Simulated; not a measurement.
A distorted cell of VO2 (rutile):

```xyz
6
Lattice="4.5403 0.0000 0.0000 0.0000 4.5403 0.0000 0.0000 0.0000 2.8303" Properties=species:S:1:pos:R:3 pbc="T T T"
V      0.0000     0.0000     0.0000
V      2.1089     2.1089     1.4151
O      1.3635     1.3635     0.0000
O      3.6336     0.9067     1.4151
O      0.9067     3.6336     1.4151
O      3.1768     3.1768     0.0000
```

Method: r2SCAN (plane waves to 500 eV, PAW, scalar-relativistic). k mesh 8×8×13 (Γ-centred), Fermi-Dirac smearing 0.05 eV. E stands for the smeared free energy. Compression counts positive. With partly filled bands, energies and forces of such displacements shift with the k mesh and the smearing. Relaxed VO2 ends ferromagnetic. This is a high-temperature form of VO2. VO2 is run spin-polarised and with no Hubbard U. VO2 was relaxed with its symmetry unable to fall. The magnetic order is the one the run started from; other orders were not tried.

What forces act on the atoms (eV/Å, Cartesian)?


```csv
atom,Fx,Fy,Fz
V1,-2.281,-2.281,0.000
V2,3.843,3.843,0.000
O3,-1.058,-1.058,0.000
O4,-0.038,0.004,0.000
O5,0.004,-0.038,0.000
O6,-0.470,-0.470,0.000
```

Give the stress tensor in GPa and the pressure.


```
   -0.3      1.1      0.0
    1.1     -0.3      0.0
    0.0      0.0     12.3
```
The pressure, a third of the trace, is 3.9 GPa.

In it atom 2 sits (-0.161, -0.161, 0.000) Å away from its relaxed site. What is its energy relative to the relaxed cell?

650 meV/cell.

(For displaced atoms, the force is minus the slope of the energy, and its curvature is a force constant, which sets phonon frequencies.)
